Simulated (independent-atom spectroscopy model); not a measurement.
# CsCu₂I₃: calculated X-ray and electron spectroscopy data

Density 5.075 g/cm³ (from a cell in the Crystallography Open Database); formula mass 641 g/mol; mass fractions Cs 20.7 %, Cu 19.8 %, I 59.4 %.

**Electron mean free paths.** Calculated: TPP-2M for λ, Dirac partial waves of free atoms for elastic scattering, and the effective attenuation length L = λ(1 − 0.738 ω), ω being the single-scattering albedo. The TPP-2M gap parameter is set to 0, which shortens the paths if the solid is an insulator. Both formulas are extrapolated above 2 keV.

TPP-2M valence count per formula unit: 44; free-electron plasmon energy 17.0 eV.

```csv
energy (eV),inelastic λ (nm),elastic (nm),transport (nm),albedo,attenuation length (nm)
123,0.563,0.783,1.69,0.250,0.459
300,0.912,0.834,2.32,0.282,0.722
842,1.88,1.30,5.70,0.248,1.54
1200,2.47,1.56,8.54,0.224,2.06
1400,2.78,1.68,10.3,0.213,2.34
2000,3.69,2.02,16.1,0.186,3.18
3000,5.12,2.52,27.8,0.155,4.53
8000,11.6,4.52,116,0.091,10.8
```

**Photon attenuation.** Calculated by the mixture rule from the Elam, Ravel and Sieber tables (narrow beam).

| hν (keV) | μ/ρ (cm²/g) | half-value layer (mm) | photo (%) | coherent (%) | incoherent (%) |
| --- | --- | --- | --- | --- | --- |
| 1.71 | 3008 | 0.000454 | 99.8 | 0.2 | 0.0 |
| 7.75 | 272.2 | 0.00502 | 98.8 | 1.2 | 0.0 |
| 8.048 | 246.8 | 0.00553 | 98.7 | 1.3 | 0.0 |
| 15 | 60.10 | 0.0227 | 97.1 | 2.8 | 0.1 |
| 17.48 | 39.76 | 0.0343 | 96.3 | 3.5 | 0.2 |
| 20 | 27.67 | 0.0494 | 95.4 | 4.3 | 0.3 |
| 30 | 9.225 | 0.148 | 91.6 | 7.3 | 1.1 |
| 140.5 | 0.7188 | 1.90 | 77.8 | 7.3 | 14.9 |
| 300 | 0.1661 | 8.22 | 39.3 | 7.7 | 53.0 |
| 446 | 0.1050 | 13.0 | 21.6 | 5.7 | 72.7 |

**Electron-excited X-ray lines.** Line intensities are computed for a thin foil, without absorption or detector efficiency. Only a fixed set of main lines is modelled (Kα, Kβ; from Sc Lℓ, Lη, Lα, Lβ1-4,6,15, Lγ1-3; from Gd Mα and Mβ, which are rough), and Siegbahn partners within 80 eV are merged at their weighted mean. Lines under 0.5 % are left out.

Conditions: 300 keV beam, spectrum up to 40 keV.

| energy (keV) | assignment | relative intensity |
| --- | --- | --- |
| 0.811 | Cu Lℓ | 4.4 |
| 0.831 | Cu Lη | 1.0 |
| 0.929 | Cu Lα1,2 | 70.2 |
| 0.949 | Cu Lβ1 | 18.0 |
| 1.023 | Cu Lβ3,4 | 3.6 |
| 3.485 | I Lℓ | 3.8 |
| 3.780 | I Lη | 1.3 |
| 3.795 | Cs Lℓ | 1.3 |
| 3.936 | I Lα1,2 | 100.0 |
| 4.221 | I Lβ1 | 45.1 |
| 4.285 | Cs Lα1,2 | 33.7 |
| 4.292 | I Lβ3,4 | 18.6 |
| 4.371 | I Lβ6 | 0.81 |
| 4.508 | I Lβ2,15 | 14.0 |
| 4.620 | Cs Lβ1 | 15.1 |
| 4.690 | Cs Lβ3,4 | 6.0 |
| 4.803 | I Lγ1 | 6.4 |
| 4.935 | Cs Lβ2,15 | 5.1 |
| 5.065 | I Lγ2,3 | 4.0 |
| 5.281 | Cs Lγ1 | 2.3 |
| 5.549 | Cs Lγ2,3 | 1.3 |
| 8.041 | Cu Kα1,2 | 71.0 |
| 8.905 | Cu Kβ1,3 | 9.5 |
| 28.317 | I Kα2 | 10.3 |
| 28.612 | I Kα1 | 19.1 |
| 30.625 | Cs Kα2 | 3.0 |
| 30.973 | Cs Kα1 | 5.6 |
| 32.276 | I Kβ1,3 | 5.5 |
| 33.047 | I Kβ2 | 1.1 |
| 34.964 | Cs Kβ1,3 | 1.6 |
